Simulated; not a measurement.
BaTl: balancing the decomposition

Computed with DFT PBE, scalar-relativistic, plane waves, PAW. All cells share a 420 eV cutoff and Γ-centred k meshes spaced at most about 0.3 Å⁻¹ (about 0.25 or finer for metals, 2π included). No spin polarisation.

The zero of energy is the elements' standard structures at the same level; no fitted shifts are applied.

These are static total energies at zero pressure. Spin–orbit coupling, which can matter for Tl, is left out.

A trial structure of BaTl (reached from: AgI type (F-43m); relaxed: space group F-43m (No. 216), a = 7.928 Å) has a formation energy of 0.276 eV/atom. At its composition the lowest mixture among the elements and 2 reference phases computed alike (others may be missing) consists of these:

| phase | source | ΔE_f (eV/atom) |
| --- | --- | --- |
| Ba (solid) | element | -0.001 |
| BaTl2 (P6_3/mmc) | Materials Project | -0.402 |

The lowest database cell of Ba (-0.001) lies slightly below the reference, hence the non-zero entry.

**Question.** Write the balanced decomposition and find its energy per atom, per formula unit and per mole of formula units.

**Answer.** Balancing Ba and Tl gives 2 BaTl → Ba + BaTl2. The left side holds 4 atoms, and the products take 1/4 (Ba) and 3/4 (BaTl2) of them. The mixture therefore lies at 1/4 × (-0.001) + 3/4 × (-0.402) = -0.302 eV/atom. The reaction energy is -0.302 − (0.276) = -0.578 eV/atom. Times 2 atoms that is -1.156 eV per BaTl, and times 96.485 it is -112 kJ per mole of BaTl. Decomposition is downhill, so the trial structure is unstable against this mixture.
